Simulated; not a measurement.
Ti3C2O2:
```xyz
7
Lattice="3.0363 0.0000 0.0000 -1.5182 2.6296 0.0000 0.0000 0.0000 40.0000" Properties=species:S:1:pos:R:3 pbc="T T F"
O      0.0000     0.0000    16.5226
Ti     0.0000     1.7530    17.4283
C      1.5182     0.8765    18.7438
Ti     0.0000     0.0000    20.0000
C      0.0000     1.7530    21.2562
Ti     1.5182     0.8765    22.5717
O      0.0000     0.0000    23.4774
```
Free-standing layer in the xy plane with vacuum along z and no interaction between images.

Relaxed with PBE.

Question: All from plane-wave PAW PBE, unless another level is named. Give the dynamical stability at Γ.

Answer: no clearly imaginary mode.

Question: Predict the highest zone-centre frequency.

Answer: 734 cm^-1.

Space group P-3m1 (M3X2T2 MXene-type). The layer was typed in or built on a layer type; whether it exists free-standing was not checked. The cell was relaxed with PBE under the symmetry of its start. No spin polarisation was allowed. As this level gives no gap, phonon frequencies hold no LO–TO term and depend on the k-mesh and smearing (Fermi–Dirac, 0.1 eV here).

Potentials: the later of the program's two PAW sets.
